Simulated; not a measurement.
SrAg2Ge2:
```
SrAg2Ge2
1.0
   -2.20842     2.20842     5.34067
    2.20842    -2.20842     5.34067
    2.20842     2.20842    -5.34067
Ge Ag Sr
2 2 1
Direct
  0.38479   0.38479   0.00000
  0.61521   0.61521   0.00000
  0.75000   0.25000   0.50000
  0.25000   0.75000   0.50000
  0.00000   0.00000   0.00000
```

Relaxed with PBEsol.

**Question.** Map the electron localisation function on the plane through (0.385, 0.385, 0.000) spanned by u = [1, 1, 0] and v = [1, 0, 1] in lattice vectors, from DFT-PBEsol with PAW potentials.

**Answer.** x is the fraction of u, y of v (the angle between them is 90°; rows are the nearest grid lines); atoms in the plane: Ge at (0.00, 0.00), Ge at (0.23, 0.00), Ag at (0.87, 0.50), Ag at (0.37, 0.50), Sr at (0.62, 0.00).
```
|  .=**=:   .-==:.   %@#  +@@=   .:-==.  |
|  :=**=:   .-==:.   %@%:.#@@-   .:-==:  |
| .-=**+-.  :===:..  #@@##@@%:  ..:-==-. |
|:-=+**+=-::===-:... =@@@@@@*.  ..:-===-:|
|===+**+=======::::. .*@@@@#:  .::::-====|
|++++++++++++=::::::. :*#%*-  .::::::-+++|
|***+==++**+=::::::::  .:-:  .::::::::-+*|
|+++=--=+++=::-===-::.       .:::-==-::-+|
|-==-:::-==-:-+**+=::.      .:::-+**+-::-|
|---:...:--::=*##*+-::.    .::::=*##*+-:-|
|:::.. .::::-+#@@#+-:::.  ..:::-+#%@#+-::|
|:::.  ..:::-+#@@%*-:::.  ..:::-+#@@%*-::|
|:::.. .::::-+#@@#+-:::.  ..:::-+#%@#+-::|
|---:...:--::=*##*+-::.    .::::=*##*+-:-|
|-==-:::-==-:-+**+=::.      .:::-+**+-::-|
|+++=--=+++=::-===-::.       .:::-==-::-+|
|***+==++**+=::::::::  .:-.  .::::::::-+*|
|++++++++++++=::::::. :*#%*-  .::::::-+++|
|===+**+=======::::. .*@@@@#:  .::::-====|
|:-=+**+=-::===-:... =@@@@@@*.  ..:-===-:|
| .-=**+-.  :===:..  #@@##@@%:  ..:-==-. |
|  :=**=:   .-==:.   %@%:.#@@-   .:-==:  |
|  .=**=:   .-==:.   %@#  +@@=   .:-==.  |
```
Scale: ten equal steps from 0.006 (start of ' ') to 0.864 (end of '@'), in the order ' .:-=+*#%@'; x runs from 0.000 to 1.00, y from 0.000 (bottom) to 1.00 (top).

The density is the valence pseudo-density with augmentation charge, so density and ELF within about 1 Å of a nucleus are not all-electron values.

Space group I4/mmm. The workflow started from an entry of the Crystallography Open Database (COD). Its standing as an ambient phase is unchecked. Symmetry was held in the PBEsol relaxation; its stability against distortions is not shown here. The run is not spin-polarised.

Potentials: the later of the program's two PAW sets.
